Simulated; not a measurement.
Ti$_{2}$F$_{2}$N:
```xyz
5
Lattice="3.0374 0.0000 0.0000 -1.5187 2.6305 0.0000 0.0000 0.0000 35.0000" Properties=species:S:1:pos:R:3 pbc="T T F"
F      0.0000     1.7536    15.2072
Ti     1.5187     0.8768    16.4371
N      0.0000     0.0000    17.5000
Ti     0.0000     1.7536    18.5629
F      1.5187     0.8768    19.7928
```
Free-standing layer in the xy plane with vacuum along z and no interaction between images.

In-plane strain on the r²SCAN+D4-relaxed layer, atoms relaxed; r²SCAN+D4 (plane waves, PAW). Strained cells keep their symmetry and size, so buckling under compression is not allowed; words on stability below refer to the unstrained layer.

```tsv
strain x / y (%)	ΔE (meV/atom)	tension xx (N/m)	tension yy (N/m)	thickness (Å)	work function (eV)
-4 / -4	31.6	-9.01	-9.01	4.79	4.42
-2 / -2	7.4	-3.70	-3.70	4.70	4.34
-1 / 0	0.9	-1.85	-0.62	4.61	4.28
0 / 0	0.0	0.00	0.00	4.59	4.28
1 / 0	0.9	1.74	0.71	4.57	4.30
2 / 2	9.7	4.72	4.72	4.51	4.32
4 / 4	37.8	8.82	8.82	4.44	4.37
```

Space group P-3m1 (M2XT2 MXene (fcc sites)-type). The layer was typed in or built on a layer type; whether it exists free-standing was not checked. Symmetry was held in the r²SCAN+D4 relaxation; whether a distortion lowers the energy is not shown. The workflow began spin-polarised and lost its moments.

Potentials: the later of the program's two PAW sets.
